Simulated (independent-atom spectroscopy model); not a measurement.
Calculated for a thin film: kinematic factor at the mean atomic weight, Rutherford cross section in the laboratory frame with L'Ecuyer screening, area = atoms × cross section. Energy loss, isotope splitting and nuclear resonances are left out, resolution is ideal, and atoms about as light as the ion give no peak. Conditions: 1 MeV ⁴He ions, scattering angle 120°.

Task: Which composition gives this spectrum?

```tsv
energy (keV)	relative intensity
638	35.1
806	71.2
923	100.0
```

In this model the signal per atom, relative to the largest, is 0.0438 for the peak at 638, 0.178 for the peak at 806, 1.00 for the peak at 923.

A. Sm₂Al₄Fe₁₃
B. SmAl₉Fe₃
C. SmAl₈Fe₄
D. SmAlFe

Result: C. Assignments: 638 Al, 806 Fe, 923 Sm. Intensity over signal per atom gives Al 35.1/0.0438 ≈ 800, Fe 71.2/0.178 ≈ 400, Sm 100.0/1.00 ≈ 100, in the ratio 8 : 4 : 1.
